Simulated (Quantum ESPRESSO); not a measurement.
Field gradients of Na3BrO from the PAW reconstruction of the field gradient on a scalar-relativistic PBE ground state (a modified build of Quantum ESPRESSO, JTH datasets). The input of pw.x:

```
&CONTROL
  calculation = 'scf'
  prefix = 'x'
  pseudo_dir = './pseudo'
  outdir = './out'
  tprnfor = .true.
/
&SYSTEM
  ibrav = 0
  nat = 5
  ntyp = 3
  ecutwfc = 60
  ecutrho = 240
  occupations = 'fixed'
  nbnd = 24
/
&ELECTRONS
  conv_thr = 1e-11
/
ATOMIC_SPECIES
Na 22.990 Na.GGA_PBE-JTH.UPF
Br 79.904 Br.GGA_PBE-JTH.UPF
O 15.999 O.GGA_PBE-JTH.UPF
CELL_PARAMETERS angstrom
    4.533130000000     0.000000000000     0.000000000000
    0.000000000000     4.533130000000     0.000000000000
    0.000000000000     0.000000000000     4.533130000000
ATOMIC_POSITIONS crystal
Na     0.000000000000     0.500000000000     0.500000000000
Na     0.500000000000     0.000000000000     0.500000000000
Na     0.500000000000     0.500000000000     0.000000000000
Br     0.000000000000     0.000000000000     0.000000000000
O      0.500000000000     0.500000000000     0.500000000000
K_POINTS automatic
5 5 5 0 0 0
```
The geometry is a computed Materials Project entry, not a measured one. It is Na3BrO in Pm-3m; whether this form has been observed was not checked. Stability against distortions was not tested.

Vzz is the sum of three terms, each taken along its main axis: the smooth valence density, the ions (nucleus and frozen core) with the augmentation charges of all other spheres, and the all-electron minus smooth density in the atom's own sphere. The split hangs on the datasets.  Cores are frozen. Na had no test against all-electron runs.

| site | smooth valence density | ions and other spheres | own sphere | Vzz (a.u.) |
|---|---|---|---|---|
| Na (atoms 1, 2, 3) | -0.263 | 0.226 | (withheld) | (withheld) |

Some entries are withheld; supply them.


- Na (atoms 1, 2, 3), own sphere: -0.414
- Na (atoms 1, 2, 3), Vzz (a.u.): -0.451
